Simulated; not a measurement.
Computed with DFT PBE, scalar-relativistic, plane waves, PAW. All cells share a 420 eV cutoff and Γ-centred k meshes spaced about 0.3 Å⁻¹ or finer (0.25 for metals, 2π included). No spin polarisation.

A search for TiGe2W4 relaxed 19 candidates briefly (structure types from databases with the species swapped, cells proposed by chemical analogy and random cells on Wyckoff sites, of up to 14 atoms) and refined the best few, then tested the leader with random kicks and phonons.

The zero of energy is the elements' standard structures at the same level; no fitted shifts are applied.

**Question.** Which structure came out lowest?

**Answer.** Space group Pnnm (No. 58), orthorhombic, a = 7.144 Å, b = 7.561 Å, c = 4.440 Å. Ti is surrounded by 2 W at 2.90 Å, 6 Ge at 3.03–3.16 Å, 2 W at 3.15 Å and 8 W at 3.52–3.61 Å; Ge has 6 W at 2.58–2.72 Å, 1 W at 2.93 Å and 3 Ti at 3.03–3.16 Å; W on its first site is surrounded by 3 Ge at 2.59–2.72 Å, 4 W at 2.60–2.76 Å, 1 Ti at 2.90 Å, 1 Ge at 2.93 Å and 2 W at 3.10 Å; W on its second site is surrounded by 4 W at 2.58–2.71 Å, 3 Ge at 2.58–2.61 Å, 2 W at 3.10 Å, 1 Ti at 3.15 Å and 2 Ti at 3.52 Å. It came from a cell proposed by chemical analogy (P4_2/mnm), after a further fall when its atoms were moved at random. Its energy over the elements is +0.21 eV/atom, and it has no gap on the mesh. A soft mode of 10i cm⁻¹ leaves its stability open. With its atoms moved at random it came back.

```yaml
crystal:
  lattice:
    - [7.14395, 0.00000, 0.00000]
    - [0.00000, 7.56116, 0.00000]
    - [0.00000, 0.00000, 4.43961]
  atoms:
    - { symbol: Ti, position: [0.50000, 0.00000, 0.50000] }
    - { symbol: Ti, position: [0.00000, 0.50000, 0.00000] }
    - { symbol: Ge, position: [0.77893, 0.67589, 0.50000] }
    - { symbol: Ge, position: [0.22107, 0.32411, 0.50000] }
    - { symbol: Ge, position: [0.72107, 0.17589, 0.00000] }
    - { symbol: Ge, position: [0.27893, 0.82411, 0.00000] }
    - { symbol: W, position: [0.87151, 0.86405, 0.00000] }
    - { symbol: W, position: [0.58829, 0.64856, 0.00000] }
    - { symbol: W, position: [0.12849, 0.13595, 0.00000] }
    - { symbol: W, position: [0.41171, 0.35144, 0.00000] }
    - { symbol: W, position: [0.08829, 0.85144, 0.50000] }
    - { symbol: W, position: [0.91171, 0.14856, 0.50000] }
    - { symbol: W, position: [0.37151, 0.63595, 0.50000] }
    - { symbol: W, position: [0.62849, 0.36405, 0.50000] }
```

It is the lowest found for this formula, but the separate elements lie lower; larger cells weren't tried. These runs have no spin–orbit coupling, which can matter for W. The runs of the search kept here took about 200 CPU minutes on Intel(R) Xeon(R) 6975P-C (Granite Rapids), a shared host. Some types were kept out of the candidates beforehand, so the set may lack a known form.
